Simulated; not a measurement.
Crystals of one structure type (anti-perovskite), relaxed and computed with PBEsol (plane waves, PAW).

```
crystal       a (Å)  ΔH_f (eV/atom)  highest Γ mode, no LO–TO term (cm⁻¹)  B₀ by P(V) fit (GPa)  spin order, net moment (μB/atom)
-------  ----------  --------------  ------------------------------------  --------------------  --------------------------------
AlRu3N   (withheld)      (withheld)                            (withheld)            (withheld)                  moments vanished
AlPt3N        4.134            0.31                                   330                   220                not spin-polarised
InRu3N        4.037            0.04                                   286                   267                  moments vanished
SnRu3N        4.041            0.07                                   345                   269                  moments vanished
```

### Question
Some entries are withheld; supply them.

### Answer

- AlRu3N, a (Å): 3.958
- AlRu3N, ΔH_f (eV/atom): -0.14
- AlRu3N, highest Γ mode, no LO–TO term (cm⁻¹): 400
- AlRu3N, B₀ by P(V) fit (GPa): 280

Typed or built starts, not in the databases checked: AlRu3N, anti-perovskite; AlPt3N, anti-perovskite; InRu3N, anti-perovskite; SnRu3N, anti-perovskite. Began spin-polarised and lost the moments: AlRu3N, anti-perovskite; InRu3N, anti-perovskite; SnRu3N, anti-perovskite. Unstable against the elements at this level (ΔH_f above zero): AlPt3N, InRu3N and SnRu3N, all anti-perovskite. All cells were relaxed under the symmetry of their starts (and spin orders); stability against distortions was not tested throughout. Named crystals with no word on spin ran without spin polarisation. Scalar-relativistic: spin–orbit coupling is off unless named, which matters more the heavier the elements.

Potentials: the earlier of the program's two PAW sets. The files were generated under PBE; for other functionals the program regenerates the frozen cores, and for LDA and PBEsol the local potential too.

Formation energies count from the lowest solids of the elements computed at the same level, not from gases.
